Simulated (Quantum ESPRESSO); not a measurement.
## Electric field gradients in Cs₂ZrF₆ (changed cell)

```yaml
crystal:
  lattice:
    - [6.32427, 0.00000, 0.00000]
    - [-3.16213, 5.47698, 0.00000]
    - [0.00000, 0.00000, 5.05983]
  atoms:
    - { symbol: Cs, position: [0.66667, 0.33333, 0.30337] }
    - { symbol: Cs, position: [0.33333, 0.66667, 0.69663] }
    - { symbol: Zr, position: [0.00000, 0.00000, 0.00000] }
    - { symbol: F, position: [0.84602, 0.15398, 0.77878] }
    - { symbol: F, position: [0.15398, 0.84602, 0.22122] }
    - { symbol: F, position: [0.84602, 0.69203, 0.77878] }
    - { symbol: F, position: [0.15398, 0.30797, 0.22122] }
    - { symbol: F, position: [0.30797, 0.15398, 0.77878] }
    - { symbol: F, position: [0.69203, 0.84602, 0.22122] }
```
The cell was made here from a computed Materials Project entry: strained by +2 % along the unique axis and by -1 % across it, atoms relaxed (PBE without dispersion, pw.x of a modified build of Quantum ESPRESSO, symmetry kept). The parent is Cs2ZrF6 in P-3m1; whether this form has been observed was not checked. Stability against distortions was not tested. The run has no spin polarisation.

Convention: |Vzz| is the largest principal value, η_Q = (Vxx − Vyy)/Vzz, |C_Q| = |eQVzz/h|. Cores are frozen. Against all-electron runs on small test molecules, this scheme's |Vzz| missed by −6 to +4 % (−29 % in KF) on F. Cs, Zr had no test against all-electron runs. Spin–orbit coupling is left out, a limit on Cs. The structure is static (0 K, no zero-point motion).

Quadrupole moments taken as inputs (sizes, barn, from the tables of PySCF and pymatgen): ¹³³Cs 0.00343, ⁹¹Zr 0.176.

**Question.** What do the calculations give at each independent site (field gradients by PBE PAW (JTH datasets; density from pw.x of Quantum ESPRESSO, gradients reconstructed from it by a script), 22.5 Ha, k-mesh 4×4×5 through Γ)?

**Answer.** 
```json
[
 {"site": "Cs (atoms 1, 2)", "site symmetry": "3m", "Vzz (a.u.)": "-0.083", "η_Q": "0.00", "∣C_Q∣ (MHz)": "0.067 (¹³³Cs)"},
 {"site": "Zr (atom 3)", "site symmetry": "-3m", "Vzz (a.u.)": "0.366", "η_Q": "0.00", "∣C_Q∣ (MHz)": "15.2 (⁹¹Zr)"},
 {"site": "F (atoms 4, 5, 6, 7, 8, 9)", "site symmetry": "m", "Vzz (a.u.)": "0.221", "η_Q": "0.33", "∣C_Q∣ (MHz)": "–"}
]
```
